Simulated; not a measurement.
NaMgF₃:
```cif
data_F3MgNa
_chemical_formula_sum 'Na1 Mg1 F3'
_space_group_name_H-M_alt 'Pm-3m'
_space_group_IT_number 221
_space_group_name_Hall '-P 4 2 3'
_cell_length_a 3.90726
_cell_length_b 3.90726
_cell_length_c 3.90726
_cell_angle_alpha 90.000
_cell_angle_beta 90.000
_cell_angle_gamma 90.000
loop_
_atom_site_label
_atom_site_type_symbol
_atom_site_symmetry_multiplicity
_atom_site_Wyckoff_symbol
_atom_site_fract_x
_atom_site_fract_y
_atom_site_fract_z
_atom_site_occupancy
Na1 Na 1 a 0.00000 0.00000 0.00000 1
Mg1 Mg 1 b 0.50000 0.50000 0.50000 1
F1 F 3 c 0.00000 0.50000 0.50000 1
```

Relaxed with PBEsol.

Problem. Decompose the optical modes at the zone centre into irreducible representations, and say which are infrared and Raman allowed.

Solution. Point group m-3m: Γ_opt = 3T1u + T2u. Infrared: T1u. Raman: none.

Problem. Assign frequencies (DFPT, the unnamed program at the PBEsol level (PAW); without the LO–TO term).

Solution. T1u 50i, T2u 130, T1u 284, T1u 539 cm⁻¹.

The first step of the workflow began from a Materials Project structure, measured or hypothetical; the Crystallography Open Database copy checked does not list it. COD files the formula under space group No. 62, so this cell is another polymorph or a model. Its standing as an ambient phase is unchecked. Symmetry was held in the PBEsol relaxation. At this level the phase is dynamically unstable (imaginary phonons).

Potentials: the later of the program's two PAW sets.
